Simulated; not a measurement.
Ag₂F:
```
Ag2F
1.0
    3.04591     0.00000     0.00000
   -1.52295     2.63783     0.00000
    0.00000     0.00000     5.78969
F Ag
1 2
Direct
  0.00000   0.00000   0.00000
  0.66667   0.33333   0.30807
  0.33333   0.66667   0.69193
```

Relaxed with PBE. Special points in fractions of this cell's reciprocal vectors: Γ (0.000, 0.000, 0.000); M (0.500, 0.000, 0.000); K (0.333, 0.333, 0.000); A (0.000, 0.000, 0.500); L (0.500, 0.000, 0.500); H (0.333, 0.333, 0.500).

Question: List the band energies nearest the Fermi level at these points for DFT-PBE with PAW potentials.

Answer: In eV from the Fermi level; about four levels below and three above (degenerate sets whole), none deeper than 8.9 eV; points with the same levels are listed once.

```tsv
k	below	above
Γ	-3.13 -3.13 -1.97 -1.97	3.31 3.68 15.37
M	-2.58 -2.50 -2.39 -1.94	1.57 2.67 6.26
K	-2.98 -2.23 -2.23 -1.53	4.33 4.33 4.72
A	-2.62 -2.62 -2.56 -2.56	0.16 7.96 10.74
L	-2.54 -2.49 -2.00 -1.76	2.07 2.65 5.62
H	-2.70 -2.57 -2.57 -2.21	4.00 4.00 5.42
```

Space group P-3m1 (anti-CdI2 type). The workflow started from an entry of the Crystallography Open Database (COD). Its standing as an ambient phase is unchecked. The cell was relaxed with PBE under the symmetry of its start; whether a distortion lowers the energy is not shown. No spin polarisation was allowed. With an odd number of electrons in the cell and no spin polarisation, the count alone makes it a metal. Scalar-relativistic: spin–orbit coupling is off unless named, which matters more the heavier the elements.

Potentials: the later of the program's two PAW sets.
